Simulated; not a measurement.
Here is the system:

N:
```
CELL_PARAMETERS angstrom
      3.79550     0.00000     0.00000
     -1.89775     3.28700     0.00000
      0.00000     0.00000     7.50291
ATOMIC_POSITIONS crystal
  N  0.33333 0.66667 0.32345
  N  0.66667 0.33333 0.67655
  N  0.66667 0.33333 0.82345
  N  0.33333 0.66667 0.17655
```

This is the PBE+D3(BJ)-relaxed structure. Cartesian axes are those of the cell as given.

Task: All from PBE+D3(BJ) (plane waves, PAW), unless another level is named. Give the bulk modulus (Birch–Murnaghan fit).

Result: 2.5 GPa.

Task: Next, the elastic constants (relaxed ions, GPa)?

Result: C11 = 3.6, C12 = 1.9, C13 = 1.7, C33 = 5.4, C44 = -1.7.

Space group P6_3/mmc. The first step of the workflow began from a Materials Project structure, measured or hypothetical; the Crystallography Open Database copy checked does not list it. It is not the usual solid phase (space group No. 205). The PBE+D3(BJ) relaxation kept the symmetry of its start. At this level the phase is mechanically unstable. The substance is a gas or liquid at ambient conditions.

Potentials: the later of the program's two PAW sets.
